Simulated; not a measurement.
C:
Space group Ibam (No. 72); a = 2.646 Å, b = 5.522 Å, c = 4.645 Å, α = 90.00°, β = 90.00°, γ = 90.00°

```
atom  site  symmetry       x       y       z
----  ----  --------  ------  ------  ------
C       8j       ..m  0.3229  0.3299  0.0000
C       4a       222  0.0000  0.0000  0.2500
```
(The calculation used a cell of 6 atoms; values per cell refer to that cell.)

Relaxed at zero pressure with PBEsol (plane waves, PAW).

Problem. The volume is lowered by 3 % and shape and atoms relax at that volume. What pressure results, and how do the axes share the change?

Solution. 12.6 GPa; a -1.2 %, b -1.0 %, c -0.9 %; the energy rises by 7 meV/atom.

Problem. The gap sampled on the k-mesh is 2.72 eV before. And after?

Solution. 2.64 eV.

Problem. Give the new structure.

Solution. 
Space group Ibam (No. 72); a = 2.6150 Å, b = 5.4672 Å, c = 4.6043 Å, α = β = γ = 90.00°

| atom | site | symmetry | x | y | z |
|---|---|---|---|---|---|
| C | 8j | ..m | 0.3201 | 0.3299 | 0.0000 |
| C | 4a | 222 | 0.0000 | 0.0000 | 0.2500 |

The phase is kept; no other phase was compared at this pressure.

The start of the workflow was typed in or built on a structure type; neither database checked (COD, Materials Project) lists it. It is not the phase usual at ambient conditions (space group No. 194, 227). The cell was relaxed with PBEsol under the symmetry of its start; whether a distortion lowers the energy is not shown. The volume moved by 18 % from the start of the relaxation.

Potentials: the earlier of the program's two PAW sets. The files were generated under PBE; for other functionals the program regenerates the frozen cores, and for LDA and PBEsol the local potential too.
